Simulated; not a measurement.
MoS2:
Space group R3m, hexagonal axes (No. 160); a = 3.1531 Å, b = 3.1531 Å, c = 17.9966 Å, α = 90.00°, β = 90.00°, γ = 120.00°

```tsv
atom	site	symmetry	x	y	z
Mo	3a	3m	0.0000	0.0000	0.9998
S	3a	3m	0.0000	0.0000	0.4200
S	3a	3m	0.0000	0.0000	0.2463
```
(The calculation used a cell of 3 atoms; values per cell refer to that cell.)

Relaxed at zero pressure with the unnamed program at the PBE+D3(BJ) level (PAW).

Question: The volume is raised by 3 % and shape and atoms relax at that volume. What pressure results, and how do the axes share the change?

Answer: -1.2 GPa; a 0.3 %, b 0.3 %, c 2.3 %; the energy rises by 2 meV/atom.

Question: The gap sampled on the k-mesh is 0.79 eV before. And after?

Answer: 0.92 eV.

Question: Give the new structure.

Answer: 
Space group R3m, hexagonal axes (No. 160); a = b = 3.164 Å, c = 18.414 Å, α = β = 90.00°, γ = 120.00°

```tsv
atom	site	symmetry	x	y	z
Mo	3a	3m	0.0000	0.0000	0.9998
S	3a	3m	0.0000	0.0000	0.4180
S	3a	3m	0.0000	0.0000	0.2482
```

The phase is kept; no other phase was compared at this pressure.

The cell was relaxed with PBE+D3(BJ) under the symmetry of its start. No spin polarisation was allowed. Scalar-relativistic: spin–orbit coupling is off unless named, which matters more the heavier the elements.

Potentials: the earlier of the program's two PAW sets.
